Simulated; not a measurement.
A run. Input:

Input:
```yaml
crystal:
  lattice:
    - [-2.8845925915, 5.3731263802, 2.7794926172]
    - [2.8845925915, -5.3731263802, 2.7794926172]
    - [2.8845925915, 5.3731263802, -2.7794926172]
  atoms:
    - { symbol: Be, position: [0.25, 0.25, 0.0] }
    - { symbol: Be, position: [0.75, 0.75, 0.0] }
    - { symbol: Br, position: [0.1117089159, 0.2076679376, 0.3193768535] }
    - { symbol: Br, position: [0.8882910841, 0.7923320624, 0.6806231465] }
    - { symbol: Br, position: [0.3882910841, 0.7076679376, 0.0959590216] }
    - { symbol: Br, position: [0.6117089159, 0.2923320624, 0.9040409784] }
kpoints:
  mp_grid: { grid: [7, 7, 7] }
  band_path:
    path:
      - [[0.0, 0.0, 0.0], [0.5, -0.5, 0.5], [0.3220534641, -0.3220534641, 0.6779465359]]  # Γ-X-F_0
      - [[-0.3220534641, 0.3220534641, 0.3220534641], [0.0, 0.0, 0.0], [0.3168985873, 0.3168985873, -0.3168985873]]  # Σ_0-Γ-Λ_0
      - [[0.6831014127, -0.3168985873, 0.3168985873], [0.5, -0.5, 0.5]]  # G_0-X
      - [[0.0, 0.0, 0.0], [0.0, 0.5, 0.0], [0.25, 0.25, 0.25], [0.5, 0.0, 0.0], [0.0, 0.0, 0.0], [0.0, 0.0, 0.5], [0.25, 0.25, 0.25]]  # Γ-R-W-S-Γ-T-W
      - [VBM, CBM]
    npoints: 10
hamiltonian:
  xc: r2scan
  pseudopotentials: { kind: paw }
scf:
  n_extra_bands: 12
  convergence: { dr2_threshold: 0.0000000001 }
  occupations: { method: fixed }
checkpoint: { write: static.run }
output:
  forces: true
  stress: true
  eigenvalues: true
  cutoff_correction: 700 eV
  dos:
    e_range: [-15.0, 12.0]
    de: 0.05
    nscf_kmesh: { grid: [11, 11, 11] }
    projected: { site_lists: { cell: [Be, Br] } }
```

Output (shortened):

```
Pseudopotential: Be, paw, valence charge 2
Pseudopotential: Br, paw, valence charge 7
Functional definition: r2SCAN
Crystal: 6 atoms, lattice volume = 172.321 Å³
Basis set: ecut = 500 eV, 4399 PW (Γ), exchange–correlation on 200×200×200 points (64 copies of the dense FFT grid, shifted against one another)
Bands: 28, of which v1, the nominal top of the filled ones, is band 16 counted from 1 (15 counted from 0)
Symmetry: 8 space group operations
Space group: Ibam (ITA 72), of the structure as read, at distance tolerance 5.6e-5 Å
k-points: 64 of 343
SCF iter   1: F=—  HF=-11364.918813 eV  |F-HF|=—  |Δ(HF+E_count)|=         —  Δρ=3.61e-3  dr2=6.10e-2  dr2_τ=5.02e-2  ethr=1.77e-3  ⟨swp⟩=6.3  Hψ=9060  notcnv=0  defer=605
preconditioner: auto → Resta (q_TF=auto, 2.061 Å⁻¹)
SCF iter   2: F=—  HF=-11365.061936 eV  |F-HF|=—  |Δ(HF+E_count)|=   1.43e-1  Δρ=1.82e-3  dr2=8.23e-3  dr2_τ=2.83e-4  ethr=1.91e-4  ⟨swp⟩=2.4  Hψ=3365  notcnv=0  defer=624
SCF iter   3: F=—  HF=-11365.063114 eV  |F-HF|=—  |Δ(HF+E_count)|=   1.18e-3  Δρ=5.27e-4  dr2=4.38e-4  dr2_τ=1.69e-5  ethr=2.57e-5  ⟨swp⟩=2.5  Hψ=2268  notcnv=0  defer=640
SCF iter   4: F=—  HF=-11365.063160 eV  |F-HF|=—  |Δ(HF+E_count)|=   4.60e-5  Δρ=8.46e-5  dr2=7.72e-6  dr2_τ=3.90e-7  ethr=1.37e-6  ⟨swp⟩=2.1  Hψ=2321  notcnv=0  defer=640
SCF iter   5: F=—  HF=-11365.063166 eV  |F-HF|=—  |Δ(HF+E_count)|=   6.09e-6  Δρ=1.23e-5  dr2=4.15e-7  dr2_τ=7.41e-9  ethr=2.41e-8  ⟨swp⟩=2.3  Hψ=2297  notcnv=0  defer=574
SCF iter   6: F=—  HF=-11365.063108 eV  |F-HF|=—  |Δ(HF+E_count)|=   5.80e-5  Δρ=3.18e-6  dr2=2.36e-8  dr2_τ=1.30e-9  ethr=1.30e-9  ⟨swp⟩=2.0  Hψ=2466  notcnv=0  defer=452
SCF iter   7: F=—  HF=-11365.063108 eV  |F-HF|=—  |Δ(HF+E_count)|=  5.06e-10  Δρ=5.07e-7  dr2=5.03e-10  dr2_τ=2.27e-11  ethr=7.38e-11  ⟨swp⟩=2.1  Hψ=2315  notcnv=0  defer=452
SCF iter   8: F=-11365.063108 eV  HF=-11365.063108 eV  |F-HF|=7.28e-12  |Δ(HF+E_count)|=  4.07e-10  Δρ=7.23e-8  dr2=1.54e-11  dr2_τ=3.93e-13  ethr=1.00e-12  ⟨swp⟩=13.7  Hψ=13542  notcnv=0
SCF 1 converged in 8 iterations: F = -11365.063108 eV  dr2 = 1.54e-11
NSCF: frozen V_eff on 46 k-points
NSCF: frozen V_eff on 46 k-points
NSCF: frozen V_eff on 46 k-points
NSCF: frozen V_eff on 46 k-points
NSCF: frozen V_eff on 2 k-points
NSCF: frozen V_eff on 9 k-points
NSCF: frozen V_eff on 10 k-points
NSCF: frozen V_eff on 8 k-points
NSCF: frozen V_eff on 14 k-points
NSCF: frozen V_eff on 2 k-points
NSCF: frozen V_eff on 6 k-points
NSCF: frozen V_eff on 125 k-points
NSCF: frozen V_eff on 216 k-points
SCF converged after 8 iterations
Free energy (F): -11365.063108 eV
Harris-Foulkes:  -11365.063108 eV  (|F-HF|=7.28e-12)
Internal energy: -11365.063108 eV  (E = F + TS)
E sigma→0 (E₀):  -11365.063108 eV
Estimated correction to a cutoff of 700 eV: -0.008076 eV
Fermi energy:    0.218922 eV
--- Per-component energies (eV) ---
  E_band       = -149.225043
  E_kinetic    = 573.325088
  E_local      = -1110.186042  (includes V_loc(G=0)·N_el)
  E_nonlocal   = 288.787617
  E_hartree    = 309.957287
  E_xc         = -1039.576915
  E_vxc        = -501.351912  (∫ρ·V_xc dr)
  E_paw        = -9202.499005  (= ΣΔE_a)
  E_vpaw       = -45.109616  (= ΣTr[D̂ρ^β])
  E_aug_tail   = -0.000001  (compensation charges beyond the density's cutoff)
  E_vtau       = 25.395246  (kinetic-family band-sum trace: ∫τ·v_τ [+ j·A + Jᵃ·Aᵃ] dr)
  E_ewald      = -1184.214308
  E_core_change = -0.656829  (= ΣΔE_core)
  E_smearing   =  0.000000  (= −TS)
  E_closure    =  0.000000  (closes the sum)
  Σ components = -11365.063108   (vs F -11365.063108, Δ=0.00e0)
  [band-id]    e_kinetic+e_local+e_nonlocal+2·e_hartree+e_vxc+e_vpaw+e_augmentation_tail+e_vtau = -149.225047   (vs E_band -149.225043, Δ=-4.01e-6)
--- Forces (eV/Å), atoms counted from 1 ---
  atom   1  Be     0.00000000     0.00000000     0.00000000
  atom   2  Be     0.00000000     0.00000000     0.00000000
  atom   3  Br     0.00003921    -0.00006217     0.00000000
  atom   4  Br    -0.00003921     0.00006217     0.00000000
  atom   5  Br     0.00003921     0.00006217     0.00000000
  atom   6  Br    -0.00003921    -0.00006217     0.00000000
  max |Σ_I F_I| component: 0.00e0 eV/Å
--- Stress (GPa, compression-positive) ---
       -0.001576       0.000000       0.000000
        0.000000      -0.001163       0.000000
        0.000000       0.000000       0.001237
  P = ⅓ Tr σ = -0.0005 GPa (-0.005 kbar)
--- Band table (eV; the first three rows and the last of 64) ---
  k-point 0: bands = ["-14.4214", "-13.6353", "-13.4725", "-13.4507", "-3.7866", "-3.4317", "-3.1361", "-2.1594", "-1.8997", "-1.6835", "-1.5279", "-1.3565", "-0.3272", "-0.0967", "-0.0729", "-0.0507", "6.1835", "6.3909", "7.7452", "8.0270", "8.6554", …
  k-point 1: bands = ["-14.4010", "-13.6364", "-13.4883", "-13.4605", "-3.7518", "-3.4315", "-3.1607", "-2.1160", "-1.9228", "-1.6593", "-1.6242", "-1.1670", "-0.3684", "-0.2787", "-0.1463", "0.0217", "6.4788", "6.5802", "7.8497", "7.8980", "8.5227", …
  k-point 2: bands = ["-14.3515", "-13.6373", "-13.5333", "-13.4783", "-3.6687", "-3.4285", "-3.2002", "-2.0669", "-1.9186", "-1.7151", "-1.5404", "-0.9265", "-0.7156", "-0.4710", "-0.2208", "0.1285", "7.0268", "7.1976", "7.6668", "8.0019", "8.3719", …
  k-point 63: bands = ["-14.2959", "-13.6412", "-13.5876", "-13.4996", "-3.6166", "-3.5495", "-2.9841", "-1.8042", "-1.7795", "-1.4221", "-1.3282", "-1.3262", "-1.0245", "-0.5803", "-0.3348", "0.0699", "6.6559", "7.0883", "7.2030", "7.4757", "8.2517", …
```

Cost: very roughly 2.9 core-minutes on shared cores.

The workflow started from a Materials Project entry (that database holds measured and hypothetical structures alike); the Crystallography Open Database files this formula in space group No. 72, but the cells were not matched. Whether it is the stable phase at ambient conditions was not checked. The r²SCAN relaxation kept the symmetry of its start; whether a distortion lowers the energy is not shown. A crystal of weakly bound chains computed without a dispersion correction: the cell and the soft elastic constants depend strongly on that. Spin–orbit coupling is left out wherever it is not named.

Potentials: the later of the program's two PAW sets.

The program is a plane-wave DFT code.
